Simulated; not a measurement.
SiO2 (space group R32)

```cif
data_O6Si3
_chemical_formula_sum 'Si3 O6'
_space_group_name_H-M_alt 'P 1'
_space_group_IT_number 1
_cell_length_a 5.30781
_cell_length_b 5.30781
_cell_length_c 5.30781
_cell_angle_alpha 97.719
_cell_angle_beta 97.719
_cell_angle_gamma 97.719
loop_
_space_group_symop_operation_xyz
  'x, y, z'
loop_
_atom_site_label
_atom_site_type_symbol
_atom_site_fract_x
_atom_site_fract_y
_atom_site_fract_z
_atom_site_occupancy
Si1 Si 0.71482 0.28518 0.50000 1
Si2 Si 0.50000 0.71482 0.28518 1
Si3 Si 0.28518 0.50000 0.71482 1
O1 O 0.30897 0.69103 0.50000 1
O2 O 0.50000 0.30897 0.69103 1
O3 O 0.69103 0.50000 0.30897 1
O4 O 0.00000 0.33361 0.66639 1
O5 O 0.66639 0.00000 0.33361 1
O6 O 0.33361 0.66639 0.00000 1
```

E(V) scan at fixed shape, V₀ the volume above. The atoms relax within the cell's symmetry.

Level of theory: PBEsol (plane waves to 420 eV, PAW, scalar-relativistic). k mesh 7×7×7 (Γ-centred), Fermi-Dirac smearing 0.05 eV. Energies are smeared free energies. Compression counts positive. SiO2 was relaxed with its symmetry unable to fall. This structure of SiO2 comes from the Materials Project and wasn't matched to a measured cell, so whether it has been observed is unchecked; the measured cells at hand (No. 180 is high-temperature quartz) have space group No. 92 or 136 or 152 or 180. The zero of ΔE is the relaxed starting cell.

| V/V₀ | P (GPa) | ΔE (eV/atom) |
|---|---|---|
| 0.940 | 4.76 | 0.0142 |
| 0.950 | 3.95 | ? |
| 0.960 | 3.14 | 0.0063 |
| 0.970 | 2.34 | ? |
| 0.980 | 1.55 | 0.0016 |
| 0.990 | 0.78 | 0.0004 |
| 1.000 | 0.01 | 0.0000 |
| 1.010 | -0.75 | 0.0004 |
| 1.020 | -1.49 | 0.0015 |
| 1.030 | -2.22 | ? |
| 1.040 | -2.93 | ? |
| 1.050 | -3.63 | ? |
| 1.060 | -4.31 | 0.0132 |

Some entries are withheld; supply them.


- 0.950, ΔE (eV/atom): 0.0099
- 0.970, ΔE (eV/atom): 0.0035
- 1.030, ΔE (eV/atom): 0.0033
- 1.040, ΔE (eV/atom): 0.0059
- 1.050, ΔE (eV/atom): 0.0092

(Under strain, the slope of the energy per volume gives the stress and its curvature an elastic modulus.)
